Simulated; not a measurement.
ZnSnN2 in space group R-3m (No. 166; Sn on 3a, Zn on 3b, N on 6c) at seven volumes, LDA in a plane-wave PAW code, shape and atoms relaxed at each. One row is withheld.

```
V (Å³/atom)  P (GPa)  gap on the k-mesh (eV)
-----------  -------  ----------------------
9.849          23.23                    1.04
10.174         14.14                    0.91
10.499             ?                       ?
10.823          0.01                    0.68
11.148         -5.42                    0.59
11.473         -9.97                    0.50
11.798        -13.79                    0.34
```

Task: Fit the shown pressures and predict the withheld one.

Result: P = (3/2)B₀(x^(7/2) − x^(5/2))[1 + (3/4)(B′ − 4)(x − 1)] with x = (V₀/V)^(2/3). Least squares on the six rows gives V₀ = 10.824 Å³/atom, B₀ = 197 GPa, B′ = 4.76. At V = 10.499, x = 1.0205 and P = 6.46 GPa. The run itself gave 6.46 GPa.

Task: Do the same for the gap.

Result: A parabola in y = ln(V/V₀) gives E_g = 0.70 + (-3.7)y + (-2)y² eV; at y = -0.0305 that is 0.81 eV. The run gave 0.79 eV.

The cell is a constructed one: a structure type filled with these elements; neither database checked (COD, Materials Project) lists it. Its standing as an ambient phase is unchecked. The LDA relaxation kept the symmetry of its start. At this level the phase is mechanically unstable. Spin–orbit coupling is left out wherever it is not named.

Potentials: the earlier of the program's two PAW sets. The files were generated under PBE; for other functionals the program regenerates the frozen cores, and for LDA and PBEsol the local potential too.
